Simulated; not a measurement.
Li3Sb:
```cif
data_Li6Sb2
_chemical_formula_sum 'Li6 Sb2'
_space_group_name_H-M_alt 'P63/mmc'
_space_group_IT_number 194
_space_group_name_Hall '-P 6c 2c'
_cell_length_a 4.65795
_cell_length_b 4.65795
_cell_length_c 8.29140
_cell_angle_alpha 90.000
_cell_angle_beta 90.000
_cell_angle_gamma 120.000
loop_
_atom_site_label
_atom_site_type_symbol
_atom_site_symmetry_multiplicity
_atom_site_Wyckoff_symbol
_atom_site_fract_x
_atom_site_fract_y
_atom_site_fract_z
_atom_site_occupancy
Li1 Li 4 f 0.66667 0.33333 0.08781 1
Li2 Li 2 b 0.00000 0.00000 0.25000 1
Sb1 Sb 2 c 0.33333 0.66667 0.25000 1
```

Relaxed at zero pressure with plane-wave PAW HSE06.

The volume is raised by 9 % and shape and atoms relax at that volume. What pressure results, and how do the axes share the change?

-2.2 GPa; a 2.7 %, b 2.7 %, c 3.3 %; the energy rises by 13 meV/atom.

Give the new structure.


Space group P6₃/mmc (No. 194); a = b = 4.7858 Å, c = 8.5612 Å, α = β = 90.00°, γ = 120.00°

```tsv
atom	site	symmetry	x	y	z
Li	4f	3m.	0.6667	0.3333	0.0872
Li	2b	-6m2	0.0000	0.0000	0.2500
Sb	2c	-6m2	0.3333	0.6667	0.2500
```

The phase is kept; no other phase was compared at this pressure.

Space group P6_3/mmc. The first step of the workflow began from a Materials Project structure, measured or hypothetical; the Crystallography Open Database files this formula in space group No. 194, but the cells were not matched. Whether it is the stable phase at ambient conditions was not checked. Symmetry was held in the HSE06 relaxation; its stability against distortions is not shown here. Spin–orbit coupling is left out wherever it is not named.

Potentials: the later of the program's two PAW sets.
